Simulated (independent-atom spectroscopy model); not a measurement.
Simulated ion backscattering from a thin film (Rutherford cross sections with L'Ecuyer screening, mean atomic weights, no energy loss or resonances); ideal resolution, and atoms about as light as the ion give no peak. Conditions: 2 MeV ⁴He ions, scattering angle 165°.

Task: Which composition gives this spectrum?

```tsv
energy (keV)	relative intensity
1408	71.3
1610	100.0
```

In this model the signal per atom, relative to the largest, is 0.428 for the peak at 1408, 1.00 for the peak at 1610.

A. Sc₅Ge₃
B. Sc₁₀Ge
C. ScGe
D. ScGe₂

Result: A. Assignments: 1408 Sc, 1610 Ge. Intensity over signal per atom gives Sc 71.3/0.428 ≈ 170, Ge 100.0/1.00 ≈ 100, in the ratio 5 : 3.
